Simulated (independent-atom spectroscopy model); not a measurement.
Peak areas are calculated for a homogeneous solid (computed cross sections, dipole angular factors, TPP-2M paths, tabulated binding energies of the elements, no chemical shifts). The TPP-2M gap parameter is set to 0, which shortens the paths if the solid is an insulator. Listed are full shells bound by more than 14 eV, with kinetic energy above 150 eV and area above 1 % of the strongest (a doublet is listed only if both partners pass the cuts on binding and kinetic energy, and then whole if its stronger partner passes 1 %); Auger lines and the 2s levels of N, O and F are left out, and shallow levels are bands in real solids. Conditions: photon energy 1486.7 eV, 90° between source and analyser; density 7.081 g/cm³.

**Question.** Which composition gives this spectrum?

```tsv
binding energy (eV)	relative intensity
29.2	4.4
29.8	3.0
49.3	1.4
66.2	18.8
68.0	9.7
88.6	3.0
110.8	12.3
120.8	13.3
124.9	6.9
180.1	7.1
852.7	100.0
870.0	50.6
1008.6	33.4
1217.0	41.0
1248.1	19.6
1303.0	15.7
```

In this model the signal per atom, relative to the largest, is 0.938 for the peak at 1217.0, 0.418 for the peak at 1303.0, 1.00 for the peak at 852.7.

A. MgNi₆Ge₆
B. Mg₆Ni₁₆Ge₇
C. Mg₁₂Ni₁₄Ge₉
D. MgNiGe

**Answer.** B. Assignments: 29.2 Ge 3d5/2, 29.8 Ge 3d3/2, 49.3 Mg 2p, 66.2 Ni 3p3/2, 68.0 Ni 3p1/2, 88.6 Mg 2s, 110.8 Ni 3s, 120.8 Ge 3p3/2, 124.9 Ge 3p1/2, 180.1 Ge 3s, 852.7 Ni 2p3/2, 870.0 Ni 2p1/2, 1008.6 Ni 2s, 1217.0 Ge 2p3/2, 1248.1 Ge 2p1/2, 1303.0 Mg 1s. Intensity over signal per atom gives Ge 41.0/0.938 ≈ 44, Mg 15.7/0.418 ≈ 38, Ni 100.0/1.00 ≈ 100, in the ratio 7 : 6 : 16.
